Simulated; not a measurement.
Consider the following.

CsCl (CsCl type, Pm-3m), a = b = c = 4.0686 Å, α = β = γ = 90.00°.

This is the PBEsol-relaxed structure.

Task: All from the unnamed program at the PBEsol level (PAW), unless another level is named. Give the band gap.

Result: 5.23 eV (direct).

Task: Give the hole effective mass with spin–orbit coupling, band 2 of 2 at the edge.

Result: 0.72 along [100], 0.72 along [110], 0.73 along [111] (mₑ).

Task: And the hole effective mass, band 2 of 3 at the edge?

Result: 3.5 along [100], 2.7 along [110], 2.9 along [111] (mₑ).

Symmetry was held in the PBEsol relaxation. Spin–orbit coupling is left out wherever it is not named.

Potentials: the earlier of the program's two PAW sets. The files were generated under PBE; for other functionals the program regenerates the frozen cores, and for LDA and PBEsol the local potential too.
